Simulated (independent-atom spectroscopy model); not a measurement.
# X-ray reflectivity of AlN / SnO₂ / WSe₂ / Si

Calculated: specular X-ray reflectivity by Parratt recursion with Névot-Croce roughness and Henke factors; no beam divergence or background; θ is the grazing angle of incidence, not 2θ. Photon energy 8047.8 eV; layers from the top.

```
layer  density (g/cm³)  thickness (nm)  roughness of its top (nm)
  AlN             2.93            1.72                       0.25
 SnO₂             6.62               2                        0.2
 WSe₂             9.07            10.5                       0.67
   Si             2.33       substrate                       0.89
```

(θ (°), log₁₀ R): (0.100, -0.01), (0.150, -0.02), (0.200, -0.03), (0.250, -0.05), (0.300, -0.08), (0.350, -0.16), (0.400, -0.35), (0.450, -0.86), (0.500, -2.15), (0.550, -2.11), (0.600, -1.79), (0.650, -1.95), (0.700, -2.44), (0.750, -3.64), (0.800, -3.49), (0.850, -2.97), (0.900, -2.96), (0.950, -3.25), (1.000, -3.92), (1.050, -5.43), (1.100, -4.09), (1.150, -3.84), (1.200, -3.92), (1.250, -4.24), (1.300, -4.86), (1.350, -5.52), (1.400, -5.22), (1.450, -5.27), (1.500, -5.90), (1.550, -5.90), (1.600, -5.12), (1.650, -4.83), (1.700, -4.75), (1.750, -4.80), (1.800, -4.87), (1.850, -4.84), (1.900, -4.74), (1.950, -4.65), (2.000, -4.62), (2.050, -4.63), (2.100, -4.67), (2.150, -4.70), (2.200, -4.71), (2.250, -4.72), (2.300, -4.73), (2.350, -4.76), (2.400, -4.80), (2.450, -4.85), (2.500, -4.89), (2.550, -4.93), (2.600, -4.97), (2.650, -5.01), (2.700, -5.06), (2.750, -5.12), (2.800, -5.17), (2.850, -5.23), (2.900, -5.29), (2.950, -5.35), (3.000, -5.42), (3.050, -5.49)

The reflectivity stays below one half from 0.4° on. Away from its ends the grid shows 6 minima deeper than 0.02 in log₁₀ R, and log₁₀ R is -5.5 at 3.05°.
